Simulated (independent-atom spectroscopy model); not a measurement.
Angle-resolved photoemission from 0.71 nm Nb on Si

Model calculation of the angle-resolved photoelectron peak ratio of a uniform film on a substrate, with effective attenuation lengths from TPP-2M inelastic mean free paths (nominal band gaps) corrected for elastic scattering by the single-scattering albedo, Dirac-Hartree-Slater cross sections, magic-angle geometry in the dipole approximation. Angles are from the surface normal. Film Nb (8.15 g/cm³) on Si (2.33 g/cm³), photon energy 9251.7 eV, peaks Nb 2p3/2 (film) and Si 1s (substrate).

Attenuation lengths: 8.06 nm for the film peak in the film, 8.61 nm for the substrate peak in the film and 12.1 nm in the substrate.

The ratio is R = R∞·[1 − exp(−d/(L_f cos θ))]/exp(−d/(L_s cos θ)), with L_f and L_s the first two lengths and R∞ = 1.902 the ratio of the bulk signals, which holds the third.

```csv
emission angle (°),film/substrate ratio
0,0.174
10,0.177
20,0.186
30,0.202
40,0.230
45,0.250
50,0.277
55,0.313
```
